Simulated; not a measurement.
HfS2 (anatase, I4_1/amd) at seven volumes, the unnamed program at the PBE level (PAW), shape and atoms relaxed at each. One row is withheld.

```csv
V (Å³/atom),P (GPa),gap on the k-mesh (eV)
21.898,4.27,0.33
22.620,2.59,0.44
23.342,1.18,0.57
24.063,0.00,0.72
24.785,?,?
25.507,-2.22,1.06
26.229,-3.36,1.18
```

Task: Fit the shown pressures and predict the withheld one.

Result: P = (3/2)B₀(x^(7/2) − x^(5/2))[1 + (3/4)(B′ − 4)(x − 1)] with x = (V₀/V)^(2/3). Least squares on the six rows gives V₀ = 24.028 Å³/atom, B₀ = 41.4 GPa, B′ = 2.17. At V = 24.785, x = 0.9795 and P = -1.24 GPa. The run itself gave -1.15 GPa.

Task: Do the same for the gap.

Result: A parabola in y = ln(V/V₀) gives E_g = 0.72 + (4.9)y + (7)y² eV; at y = 0.0310 that is 0.87 eV. The run gave 0.89 eV.

The cell is a constructed one: a structure type filled with these elements; neither database checked (COD, Materials Project) lists it. Its standing as an ambient phase is unchecked. The cell was relaxed with PBE under the symmetry of its start; whether a distortion lowers the energy is not shown. The run is not spin-polarised. Spin–orbit coupling is left out wherever it is not named.

Potentials: the later of the program's two PAW sets.
